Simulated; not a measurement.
Problem. MoN (rock salt, Fm-3m) is relaxed with the unnamed program at the PBE level (PAW). What lattice parameters of the conventional cell result?

Solution. a = 4.335 Å.

Problem. Is it a metal or does it have a gap at this level?

Solution. No gap at this level.

A made-up cell: these elements were put on the sites of a structure type; the Crystallography Open Database copy checked does not list it. COD files the formula under space group No. 186, so this cell is another polymorph or a model. Its standing as an ambient phase is unchecked. Symmetry was held in the PBE relaxation; its stability against distortions is not shown here. No spin polarisation was allowed. With an odd number of electrons in the cell and no spin polarisation, the count alone makes it a metal. Scalar-relativistic: spin–orbit coupling is off unless named, which matters more the heavier the elements.

Potentials: the later of the program's two PAW sets.
